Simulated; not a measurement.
Phonons of a relaxed structure of PbSe by density-functional perturbation theory (low response-accuracy setting, no LO–TO term) at Γ and zone-boundary points with q components 0 or ½ of the primitive reciprocal vectors. The numbers are results of PBE (plane waves to 420 eV, PAW, scalar-relativistic), not measurements. Γ-centred k-mesh 10×10×10, Fermi–Dirac smearing 0.05 eV. The values are rounded to 5 cm⁻¹; in metals and narrow-gap cells they move by 10 % and more with mesh and smearing.

```xyz
2
Lattice="0.0000 3.1087 3.1087 3.1087 0.0000 3.1087 3.1087 3.1087 0.0000" Properties=species:S:1:pos:R:3 pbc="T T T"
Pb     0.0000     0.0000     0.0000
Se     3.1087     3.1087     3.1087
```

Space group Fm-3m (No. 225), rock salt type.

```
q            wavenumbers (cm⁻¹; i marks imaginary)
-----------  -------------------------------------
Γ                                  0 (×3), 30 (×3)
L (½, 0, 0)             50 (×2), 95, 115 (×2), 135
X (½, ½, 0)               30 (×2), 40, 65 (×2), 80
```

No instability shows at these points (nothing beyond 15i cm⁻¹, the threshold used here). Other wavevectors were not sampled, so this does not prove stability.

No spin polarisation in the result.
